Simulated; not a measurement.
AlGaAs2 (ordering on zincblende): G0W0 against its settings

An ordered 4-atom cell of AlGaAs2 on the zincblende lattice (P-4m2), relaxed with r2SCAN; one-shot G0W0 without spin-orbit coupling. Spin-unpolarised throughout. Whether this structure exists isn't addressed.

```cif
data_structure
_symmetry_space_group_name_H-M 'P 1'
_symmetry_Int_Tables_number 1
_cell_length_a 4.0155
_cell_length_b 4.0155
_cell_length_c 5.6623
_cell_angle_alpha 90.000
_cell_angle_beta 90.000
_cell_angle_gamma 90.000
_cell_volume 91.30
loop_
_atom_site_label
_atom_site_type_symbol
_atom_site_fract_x
_atom_site_fract_y
_atom_site_fract_z
_atom_site_occupancy
Al1 Al 0.00000 0.00000 0.00000 1
As1 As 0.00000 0.50000 0.24927 1
Ga1 Ga 0.50000 0.50000 0.50000 1
As2 As 0.50000 0.00000 0.75073 1
```

Gaps are read over the mesh points alone. G0W0 values are finite-basis, finite-mesh values.
```csv
start,potentials,frequency model,mesh,empty bands,screening cutoff (eV),Kohn-Sham gap (eV),G0W0 gap (eV),rough cost
PBE,PAW,contour deformation,4×4×2,148,80,1.07,1.73,80 core-seconds
PBE,PAW,contour deformation,4×4×2,343,140,1.07,1.74,7 core-minutes
PBE,PAW,contour deformation,4×4×2,630,210,1.07,1.69,25 core-minutes
HSE06,PAW,contour deformation,4×4×2,343,140,1.87,2.15,13 core-minutes
LDA,PAW,contour deformation,4×4×2,343,140,0.86,1.64,7 core-minutes
r2SCAN,PAW,contour deformation,4×4×2,343,140,1.46,1.98,8 core-minutes
PBE,PAW,Godby-Needs pole,4×4×2,343,140,1.07,1.78,6 core-minutes
PBE,PAW,contour deformation,6×6×4,148,80,1.07,1.80,9 core-minutes
PBE,norm-conserving,contour deformation,4×4×2,343,140,1.06,1.75,12 core-minutes
```

Over the mesh points the PBE gap of 1.07 eV becomes a quasiparticle gap of 1.69 eV (Γ to R), a change of +0.62 eV. Renormalisation factors Z lie between 0.72 and 0.77.

Raising bands and cutoff together moves the gap by +0.01 eV (80 to 140 eV), then -0.05 eV (140 to 210 eV); the last step is still large, so the basis limit isn't reached. Starting from HSE06 (1.87 eV against PBE's 1.07 eV) gives 2.15 eV, +0.41 eV from G0W0@PBE at the same screening cutoff. Starting from LDA (0.86 eV against PBE's 1.07 eV) gives 1.64 eV, -0.10 eV from G0W0@PBE at the same screening cutoff. Starting from r2SCAN (1.46 eV against PBE's 1.07 eV) gives 1.98 eV, +0.24 eV from G0W0@PBE at the same screening cutoff. The Godby-Needs plasmon pole differs from contour deformation by +0.04 eV. A 6×6×4 mesh in place of 4×4×2 changes the opening over PBE by +0.07 eV (the gap on the mesh by +0.07 eV). Norm-conserving potentials (wave cutoff 1143 eV against 420 eV) shift the quasiparticle gap by +0.01 eV and the PBE gap by -0.01 eV. On these meshes the dielectric constant comes out too large, which adds an error that these runs don't bound. r2SCAN runs take a wave cutoff of 500 eV.

With a shallow d shell on the cation, G0W0 converges slowly in bands and cutoff, so these values are in doubt.

Hardware used for the timed runs behind this: 2 threads of Arm Neoverse V1. The hosts were shared, and the program was a development build.
